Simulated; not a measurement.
# LaPt$_{2}$, a known structure type with other elements, at an estimated volume

```
Pt La
1.0
     0.00000    3.84239    3.84239
     3.84239    0.00000    3.84239
     3.84239    3.84239    0.00000
Pt La
4 2
Cartesian
  4.8030 4.8030 4.8030
  4.8030 2.8818 2.8818
  2.8818 2.8818 4.8030
  2.8818 4.8030 2.8818
  0.0000 0.0000 0.0000
  1.9212 1.9212 1.9212
```

Level: r2SCAN, no spin polarisation; 500 eV; 8×8×8 Γ-centred mesh; fermi-dirac occupations (width 0.1 eV); the program, fixed geometry.

- Electronic structure: It is a metal, with about 2 states/eV a cell as the mean within 0.25 eV of the Fermi level, mostly La d (35 %), Pt d (27 %) and La s (16 %).
- Formation energy: -1.13 eV an atom against the elements' usual phases (free molecules for gases, crystals otherwise, with no correction for O₂ or N₂), so it is bound against them; other compounds may still compete. Relaxing would lower it.
- Contacts: Pt–Pt at 2.72 Å: least valence density 0.43 e/Å³ and ELF 0.33 there. Pt–La at 3.19 Å: least valence density 0.20 e/Å³ and ELF 0.14 there. La–La at 3.33 Å: least valence density 0.11 e/Å³ and ELF 0.04 there. Both are smooth PAW fields, read partly inside the augmentation spheres.
- Stress: The pressure is 9.4 GPa (compression positive), so with the atoms held at these fractions the cell would first expand.
- Charges: Bader charges in e: La +1.50, Pt -0.75. In the mean La gives up most and Pt takes most.

Origin: a known structure type with other elements, at an estimated volume, so it need not be a known compound. Caveats: f levels without a U or exact exchange are poorly placed.

The run behind this (6 atoms in its input) needed 79 s of wall time on one thread (processor not recorded). The program was a development build.
